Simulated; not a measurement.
# Bi4Te3 at a changed volume: ²⁰⁹Bi NMR of the central transition

Cell: a structure deposited in the COD, relaxed with PBE at fixed cell and then changed (volume scaled by 0.96, ions relaxed).

Space group R-3m:H (No. 166); a = 4.3908, c = 41.3219 Å, γ = 120.00°.

| site | Wyckoff | site symmetry | x | y | z |
| --- | --- | --- | --- | --- | --- |
| Bi1 | 6c | 3m | 0.0000 | 0.0000 | 0.7146 |
| Bi3 | 6c | 3m | 0.0000 | 0.0000 | 0.1463 |
| Te5 | 3a | -3m | 0.0000 | 0.0000 | 0.0000 |
| Te6 | 6c | 3m | 0.0000 | 0.0000 | 0.4232 |

One atom of each set is listed; the run and its k-mesh use a cell of 7 atoms with edges of 14.01, 14.01, 14.01 Å.

The numbers come from a DFT calculation (PBE, plane waves and PAW, scalar-relativistic, 420 eV cutoff, Γ-centred 12×12×12 k-points, Fermi–Dirac smearing 0.05 eV).

²⁰⁹Bi has I = 9/2 and Q = -516.0 mb (Pyykkö 2018); at 21.1 T its Larmor frequency is ν₀ = 146.9 MHz (from the bare nuclear moment; shielding lowers the observed one by a per cent or two). Only the quadrupole interaction is simulated: positions count from each site's isotropic chemical shift, and shift anisotropy, dipolar and J coupling are left out.

Task: Give C_Q, η, the quadrupolar product P_Q = |C_Q|(1 + η²/3)^½, the second-order isotropic shift and the breadth of the pattern (static powder) for each Bi site.

Result: 

```
site                     first shell  C_Q (MHz)     η  P_Q (MHz)  δ_QIS (ppm)  breadth (kHz)
 Bi1             6 Te at 3.07–3.22 Å      -28.1  0.00       28.1        -50.9           38.9
 Bi3  3 Bi at 3.04 Å, 3 Te at 3.45 Å      -83.6  0.00       83.6         -449            344
```

δ_QIS = −(ν_Q²/30ν₀²)[I(I+1) − 3/4](1 + η²/3) × 10⁶ ppm with ν_Q = 3|C_Q|/[2I(2I−1)]; it falls as 1/B₀² in ppm, and the breadth as 1/B₀ in kHz.

An axis of threefold or higher order runs through Bi1 and Bi3, so V_zz lies along it and η is zero.

Spin–orbit coupling is left out, which by the program's warning shifts gradients at and beside heavy atoms such as Bi by some per cent, and by up to a factor of two. Newer work puts Q(²⁰⁹Bi) near −420 mb, which would lower these couplings by about a fifth. With a gap of 0.13 eV under a smearing of 0.05 eV the band edges are partly filled, so small gradients can hang on the smearing and the k-mesh.

The relaxation (4 steps) took 7.5 min of wall time (7.3 min of CPU time) and 2.3 GiB at its peak, on 1 thread of Intel Xeon Platinum 8259CL CPU @ 2.50GHz (Skylake/Cascade Lake) (x86_64; 16 cores open to the job, memory cap 3.0 GiB, no GPU), a shared host with a load of 0.5 a core.
